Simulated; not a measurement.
The calculation used an electronic-structure code, DFT PBE, scalar-relativistic, plane waves, PAW. The screen uses 420 eV, coarse Γ-centred meshes (up to 0.6 Å⁻¹ on the start cell), Gaussian smearing of 0.2 eV, tolerances of 0.08 eV/Å and 0.8 GPa and 16 steps at most, with the symmetry of each start kept. No spin polarisation. Energies are free energies per atom, good to about 0.1 eV/atom between metallic cells, end volumes are rough, and groups of ends are read at 0.1 Å.

Two unrelaxed guesses for Si4Sn:

A.

```xyz
10
Lattice="5.4109 0.0000 0.0000 0.0000 5.4109 0.0000 0.0000 0.0000 5.6560" Properties=species:S:1:pos:R:3 pbc="T T T"
Si    0.7792    1.7748    0.0000
Si    3.6362    0.7792    0.0000
Si    4.6318    3.6362    0.0000
Si    1.7748    4.6318    0.0000
Si    4.6318    1.7748    2.8280
Si    1.7748    0.7792    2.8280
Si    0.7792    3.6362    2.8280
Si    3.6362    4.6318    2.8280
Sn    0.0000    0.0000    1.2698
Sn    0.0000    0.0000    4.0978
```

B.

```xyz
5
Lattice="-2.1155 2.1155 5.0150 2.1155 -2.1155 5.0150 2.1155 2.1155 -5.0150" Properties=species:S:1:pos:R:3 pbc="T T T"
Si    0.0000    2.1155    2.5075
Si    2.1155    0.0000    2.5075
Si    0.0000    0.0000    3.7813
Si    0.0000    0.0000    6.2487
Sn    0.0000    0.0000    0.0000
```

Question: Which is lower as given, and which after relaxing?

Answer: As given, B is lower by 1.55 eV/atom. Relaxed, B is lower by 0.25 eV/atom, so the order holds. A goes from P4cc at 16.6 Å³/atom to P4/mcc at 18.8 Å³/atom and gains 1.41 eV/atom. B goes from I4/mmm at 18.0 Å³/atom to I4/mmm at 18.5 Å³/atom and gains 0.11 eV/atom. The closest pair in A goes from Si–Sn at 2.32 Å to Si–Si at 2.34 Å. The closest pair in B goes from Si–Si at 2.47 Å to Si–Si at 2.39 Å. At the end: counting Si atoms around Sn (those within 1.25 times the shortest such distance or 1.15 times the sum of covalent radii; a plus sign parts nearer from farther groups; the shortest distance is added where it exceeds 1.18 times the sum of covalent radii), A has Sn 8+8 from 3.1 Å and B has Sn 10+8 from 3.1 Å. The lowest end among all the guesses of this search lies 0.22 eV/atom under the better of the two.

Time and hardware: of two of the runs behind this (PBE cell relaxation; inputs of 5 to 10 atoms), the shorter took 51 s of wall time and the longer 1.8 min, on one thread of Intel Xeon at 2.5 GHz (Skylake/Cascade Lake). Launch command: `dft run input.yaml --threads 1 --pin off --max-ram 2560MiB --backend cpu --events-out ev --progress --plain --runs-dir out`. The hosts were shared, so the times are rough. The program was a development build.
